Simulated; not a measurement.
Input file for the program:

Input:
```yaml
crystal:
  lattice:
    - [-1.9768120275, 1.9768120275, 3.2878134181]
    - [1.9768120275, -1.9768120275, 3.2878134181]
    - [1.9768120275, 1.9768120275, -3.2878134181]
  atoms:
    - { symbol: La, position: [0.0, 0.0, 0.0] }
    - { symbol: C, position: [0.4021381258, 0.4021381258, 0.0] }
    - { symbol: C, position: [0.5978618742, 0.5978618742, 0.0] }
kpoints:
  mp_grid: { grid: [15, 15, 15] }
  band_path:
    path:
      - [[0.0, 0.0, 0.0], [0.0, 0.0, 0.5], [0.25, 0.25, 0.25], [0.0, 0.5, 0.0], [0.0, 0.0, 0.0], [0.5, 0.5, -0.5], [0.3403766899, 0.6596233101, -0.3403766899]]  # Γ-X-P-N-Γ-M-S
      - [[-0.3403766899, 0.3403766899, 0.3403766899], [0.0, 0.0, 0.0]]  # S_0-Γ
      - [[0.0, 0.0, 0.5], [-0.1807533798, 0.1807533798, 0.5]]  # X-R
      - [[0.5, 0.5, -0.1807533798], [0.5, 0.5, -0.5]]  # G-M
    npoints: 12
hamiltonian:
  xc: r2scan
  pseudopotentials: { kind: paw }
scf:
  n_extra_bands: 8
  convergence: { dr2_threshold: 0.0000000001 }
  occupations: { method: gaussian, width: 0.05 }
checkpoint: { write: metal.run }
output:
  forces: true
  stress: true
  eigenvalues: true
  cutoff_correction: 700 eV
  dos:
    e_range: [-15.0, 12.0]
    de: 0.05
    nscf_kmesh: { grid: [22, 22, 22] }
    projected: { site_lists: { cell: [C, La] } }
```

Output (shortened):

```
La: projections on atomic orbitals take those of the free atom [Kr 4d10] 4f0 5s2 5p6 5d1 6s2, of charge +0.00 (hamiltonian.pseudopotentials.projection_atoms) …
Pseudopotential: La, paw, valence charge 11
Pseudopotential: C, paw, valence charge 4
Functional definition: r2SCAN
Crystal: 3 atoms, lattice volume = 51.392 Å³
Basis set: ecut = 500 eV, 1275 PW (Γ), exchange–correlation on 128×128×128 points (64 copies of the dense FFT grid, shifted against one another)
Bands: 18, of which v1, the nominal top of the filled ones, is band 10 counted from 1 (9 counted from 0)
Symmetry: 16 space group operations
Space group: I4/mmm (ITA 139), of the structure as read, at distance tolerance 3.7e-5 Å
k-points: 288 of 3375
SCF iter   1: F=—  HF=-6768.956234 eV  |F-HF|=—  |Δ(HF+E_count)|=         —  Δρ=8.85e-3  dr2=6.37e-2  dr2_τ=3.14e-1  ethr=1.77e-3  ⟨swp⟩=5.0  Hψ=22332  notcnv=0
preconditioner: auto → Kerker (q_TF=auto, 2.311 Å⁻¹)
SCF iter   2: F=—  HF=-6768.986364 eV  |F-HF|=—  |Δ(HF+E_count)|=   3.01e-2  Δρ=5.03e-3  dr2=1.78e-2  dr2_τ=5.72e-4  ethr=3.35e-4  ⟨swp⟩=2.2  Hψ=11395  notcnv=0  defer=459
SCF iter   3: F=—  HF=-6768.980747 eV  |F-HF|=—  |Δ(HF+E_count)|=   5.62e-3  Δρ=1.03e-3  dr2=3.72e-4  dr2_τ=2.58e-5  ethr=9.35e-5  ⟨swp⟩=2.8  Hψ=9962  notcnv=0  defer=459
SCF iter   4: F=—  HF=-6768.980895 eV  |F-HF|=—  |Δ(HF+E_count)|=   1.48e-4  Δρ=2.97e-4  dr2=5.48e-5  dr2_τ=2.51e-6  ethr=1.96e-6  ⟨swp⟩=2.1  Hψ=9449  notcnv=0  defer=459
SCF iter   5: F=—  HF=-6768.980907 eV  |F-HF|=—  |Δ(HF+E_count)|=   1.19e-5  Δρ=6.39e-5  dr2=1.37e-6  dr2_τ=1.05e-7  ethr=2.88e-7  ⟨swp⟩=2.0  Hψ=6861  notcnv=0  defer=459
SCF iter   6: F=—  HF=-6768.980908 eV  |F-HF|=—  |Δ(HF+E_count)|=   1.68e-6  Δρ=1.19e-5  dr2=5.81e-8  dr2_τ=5.86e-9  ethr=7.21e-9  ⟨swp⟩=2.0  Hψ=7916  notcnv=0  defer=459
SCF iter   7: F=—  HF=-6768.980908 eV  |F-HF|=—  |Δ(HF+E_count)|=   3.56e-8  Δρ=2.84e-6  dr2=6.77e-9  dr2_τ=1.92e-10  ethr=3.06e-10  ⟨swp⟩=2.1  Hψ=6799  notcnv=0  defer=459
SCF iter   8: F=—  HF=-6768.980908 eV  |F-HF|=—  |Δ(HF+E_count)|=   1.66e-9  Δρ=6.61e-7  dr2=2.57e-10  dr2_τ=3.83e-12  ethr=3.56e-11  ⟨swp⟩=2.1  Hψ=6197  notcnv=0  defer=459
SCF iter   9: F=-6768.980908 eV  HF=-6768.980908 eV  |F-HF|=3.64e-12  |Δ(HF+E_count)|=  9.64e-11  Δρ=8.74e-8  dr2=3.82e-12  dr2_τ=2.18e-13  ethr=1.00e-12  ⟨swp⟩=9.5  Hψ=21556  notcnv=0
SCF 1 converged in 9 iterations: F = -6768.980908 eV  dr2 = 3.82e-12
NSCF: frozen V_eff on 112 k-points
NSCF: frozen V_eff on 834 k-points
SCF converged after 9 iterations
Free energy (F): -6768.980908 eV
Harris-Foulkes:  -6768.980908 eV  (|F-HF|=3.64e-12)
Internal energy: -6768.979593 eV  (E = F + TS)
E sigma→0 (E₀):  -6768.980251 eV
Entropy (-TS):   -0.001315 eV (-0.438 meV/atom)
Estimated correction to a cutoff of 700 eV: -0.005948 eV
Fermi energy:    10.528697 eV
--- Per-component energies (eV) ---
  E_band       = -40.054322
  E_kinetic    = 365.036552
  E_local      = -514.962124  (includes V_loc(G=0)·N_el)
  E_nonlocal   = 149.360045
  E_hartree    = 155.093468
  E_xc         = -225.738425
  E_vxc        = -289.077897  (∫ρ·V_xc dr)
  E_paw        = -5638.836170  (= ΣΔE_a)
  E_vpaw       = -75.567751  (= ΣTr[D̂ρ^β])
  E_aug_tail   = 0.000007  (compensation charges beyond the density's cutoff)
  E_vtau       = 14.969897  (kinetic-family band-sum trace: ∫τ·v_τ [+ j·A + Jᵃ·Aᵃ] dr)
  E_ewald      = -1058.951911
  E_core_change = 0.018965  (= ΣΔE_core)
  E_smearing   = -0.001315  (= −TS)
  E_closure    = 0.000000  (closes the sum)
  Σ components = -6768.980908   (vs F -6768.980908, Δ=0.00e0)
  [band-id]    e_kinetic+e_local+e_nonlocal+2·e_hartree+e_vxc+e_vpaw+e_augmentation_tail+e_vtau = -40.054334   (vs E_band -40.054322, Δ=-1.16e-5)
--- Forces (eV/Å), atoms counted from 1 ---
  atom   1  La     0.00000000     0.00000000     0.00000000
  atom   2  C      0.00000000     0.00000000     0.00053199
  atom   3  C      0.00000000     0.00000000    -0.00053199
  max |Σ_I F_I| component: 4.86e-17 eV/Å
--- Stress (GPa, compression-positive) ---
        0.000321       0.000000       0.000000
        0.000000       0.000321       0.000000
        0.000000       0.000000       0.000284
  P = ⅓ Tr σ = 0.0003 GPa (0.003 kbar)
--- Band table (eV; the first three rows and the last of 288) ---
  k-point 0: bands = ["-23.3054", "-6.4132", "-6.4132", "-6.2544", "-5.3697", "4.8931", "5.3365", "6.9602", "6.9602", "10.3749", "10.3749", "11.1587", "12.5793", "13.2099", "13.2774", "13.2774", "13.3223", "13.5455"]
  k-point 1: bands = ["-23.3002", "-6.6040", "-6.4325", "-6.2638", "-5.1535", "4.8571", "5.3524", "6.7150", "6.9384", "10.2154", "10.5658", "11.3283", "12.6604", "13.2197", "13.2243", "13.2953", "13.3481", "13.5571"]
  k-point 2: bands = ["-23.2855", "-6.9229", "-6.4868", "-6.2905", "-4.7873", "4.7760", "5.3646", "6.2664", "6.8960", "9.8347", "11.0841", "11.7722", "12.8258", "13.1213", "13.2714", "13.2813", "13.3477", "13.6179"]
  k-point 287: bands = ["-23.2406", "-6.9626", "-6.6657", "-6.5628", "-5.1955", "4.4117", "6.6642", "6.7021", "7.3904", "10.0020", "12.9598", "12.9871", "13.0535", "13.0611", "13.0657", "13.3885", "13.4252", "14.7755"]
```

Cost: around 30 core-seconds (rough) on shared cores.

The first step of the workflow began from a Materials Project structure, measured or hypothetical; the Crystallography Open Database files this formula in space group No. 139, but the cells were not matched. Whether it is the stable phase at ambient conditions was not checked. Symmetry was held in the r²SCAN relaxation; its stability against distortions is not shown here. Spin–orbit coupling is left out wherever it is not named.

Potentials: the later of the program's two PAW sets.

The program is a plane-wave DFT code.
